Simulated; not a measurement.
Total density of states per atom from PBEsol in a plane-wave PAW code, in 0.25 eV bins, energy from the Fermi level:

(E (eV), states/eV/atom): (-7.85, 0.00); (-7.60, 0.00); (-7.35, 0.00); (-7.10, 0.00); (-6.85, 0.00); (-6.60, 0.00); (-6.35, 0.00); (-6.10, 0.00); (-5.85, 0.02); (-5.60, 0.12); (-5.35, 0.22); (-5.10, 0.37); (-4.85, 0.78); (-4.60, 0.85); (-4.35, 0.73); (-4.10, 0.69); (-3.85, 0.74); (-3.60, 0.81); (-3.35, 0.74); (-3.10, 0.67); (-2.85, 0.65); (-2.60, 0.56); (-2.35, 0.27); (-2.10, 0.33); (-1.85, 0.52); (-1.60, 0.60); (-1.35, 0.44); (-1.10, 0.55); (-0.85, 0.87); (-0.60, 0.82); (-0.35, 0.77); (-0.10, 0.56); (0.15, 0.41); (0.40, 0.24); (0.65, 0.08); (0.90, 0.05); (1.15, 0.09); (1.40, 0.12); (1.65, 0.15); (1.90, 0.19); (2.15, 0.25); (2.40, 0.29); (2.65, 0.35); (2.90, 0.44); (3.15, 0.61); (3.40, 0.71); (3.65, 0.81); (3.90, 0.90); (4.15, 0.91); (4.40, 1.21); (4.65, 1.14); (4.90, 1.12)

### Question
Pick the material that matches.
A) HfN, rock salt
B) YNbN3, cubic perovskite
C) Nb2O5, C2/c (Nb on 8f, O on 8f, O on 4e, O on 8f)
D) TaN, P-6m2 (Ta on 1b, N on 1e)

### Answer
B, YNbN3, cubic perovskite. Within 0.5 eV of the Fermi level: N 2p 85 %, Y 4d 6 %, Nb 4d 5 %. Projections are on Löwdin-orthogonalised atomic valence shells; empty p or d shells of many metals are not among them.

Space group Pm-3m (cubic perovskite). The start of the workflow was typed in or built on a structure type; neither database checked (COD, Materials Project) lists it. Its standing as an ambient phase is unchecked. Symmetry was held in the PBEsol relaxation. At this level the phase is dynamically unstable (imaginary phonons). The workflow began spin-polarised and lost its moments. Scalar-relativistic: spin–orbit coupling is off unless named, which matters more the heavier the elements.

Potentials: the earlier of the program's two PAW sets. The files were generated under PBE; for other functionals the program regenerates the frozen cores, and for LDA and PBEsol the local potential too.
